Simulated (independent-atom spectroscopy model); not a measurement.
## Li₄Ti₃Mn₂V₃O₁₆: electron backscattering and penetration

Material: Li₄Ti₃Mn₂V₃O₁₆, density 3.761 g/cm³ (from a DFT-relaxed cell). Monte Carlo simulation with 6000 electron tracks, free-atom Dirac elastic cross sections and the Joy-Luo stopping power; no straggling, secondaries or channelling.

Beam tilt 45° from the normal.

```
beam (keV)  backscatter coefficient  mean exit energy / beam energy  depth holding 99 % of tracks (nm)  median deposition depth (nm)  radius holding 90 % of exits (nm)
         2                     0.29                            0.66                                 49                            14                                 33
        20                     0.30                            0.67                               2200                           680                               1500
        50                     0.29                            0.68                              11000                          3400                               7500
```

Run: 2.2 s of CPU time on 1 thread of Intel(R) Xeon(R) Processor @ 2.60GHz (shared host), peak memory 0.87 GiB.
